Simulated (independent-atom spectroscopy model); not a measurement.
**X-ray reflectivity of NiO / ZnO / TaN / LiNbO₃ / SrTiO₃**

Calculated: specular X-ray reflectivity by Parratt recursion with Névot-Croce roughness and Henke factors; no beam divergence or background; θ is the grazing angle of incidence, not 2θ. Photon energy 10000 eV; layers from the top.

```
 layer  density (g/cm³)  thickness (nm)  roughness of its top (nm)
   NiO             5.87            1.91                       0.64
   ZnO             5.04            17.6                       0.64
   TaN            14.16             8.8                       0.94
LiNbO₃             4.45            8.68                       0.53
SrTiO₃             5.12       substrate                       0.59
```

(θ (°), log₁₀ R): (0.070, -0.02), (0.090, -0.03), (0.110, -0.04), (0.130, -0.05), (0.150, -0.06), (0.170, -0.08), (0.190, -0.10), (0.210, -0.13), (0.230, -0.18), (0.250, -0.32), (0.270, -0.83), (0.290, -1.37), (0.310, -0.54), (0.330, -0.50), (0.350, -0.71), (0.370, -1.23), (0.390, -1.27), (0.410, -0.99), (0.430, -0.97), (0.450, -1.18), (0.470, -1.66), (0.490, -2.87), (0.510, -2.78), (0.530, -2.29), (0.550, -2.39), (0.570, -2.62), (0.590, -2.34), (0.610, -2.05), (0.630, -2.00), (0.650, -2.18), (0.670, -2.68), (0.690, -3.41), (0.710, -2.69), (0.730, -2.36), (0.750, -2.31), (0.770, -2.46), (0.790, -2.85), (0.810, -3.68), (0.830, -3.97), (0.850, -3.30), (0.870, -3.15), (0.890, -3.29), (0.910, -3.76), (0.930, -4.00), (0.950, -3.43), (0.970, -3.15), (0.990, -3.13), (1.010, -3.34), (1.030, -3.92), (1.050, -4.66)

The reflectivity stays below one half from 0.25° on. Away from its ends the grid shows 7 minima deeper than 0.02 in log₁₀ R, and log₁₀ R is -4.7 at 1.05°.
